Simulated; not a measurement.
A starting guess for SiNi3:

```xyz
4
Lattice="3.5420 0.0000 0.0000 0.0000 3.5420 0.0000 0.0000 0.0000 3.5420" Properties=species:S:1:pos:R:3 pbc="T T T"
Si     0.0000     0.0000     0.0000
Ni     0.0000     1.7710     1.7710
Ni     1.7710     0.0000     1.7710
Ni     1.7710     1.7710     0.0000
```
Starting moments (μB, in the order of the atoms Si Ni Ni Ni): 0.0 2.0 2.0 2.0.

Q: What pressure does plane-wave PAW PBEsol find here?

A: -14.2 GPa.

Q: Cell and atoms are relaxed under the start's symmetry. What changes?

A: The volume shrinks by 6.7 % and the energy changes by -35 meV/atom; space group Pm-3m. Structure at the end of this first relaxation, on a coarse k-mesh:
```xyz
4
Lattice="3.4607 0.0000 0.0000 0.0000 3.4607 0.0000 0.0000 0.0000 3.4607" Properties=species:S:1:pos:R:3 pbc="T T T"
Si     0.0000     0.0000     0.0000
Ni     0.0000     1.7303     1.7303
Ni     1.7303     0.0000     1.7303
Ni     1.7303     1.7303     0.0000
```

The PBEsol relaxation kept the symmetry of its start. The workflow began spin-polarised and lost its moments.

Potentials: the later of the program's two PAW sets.
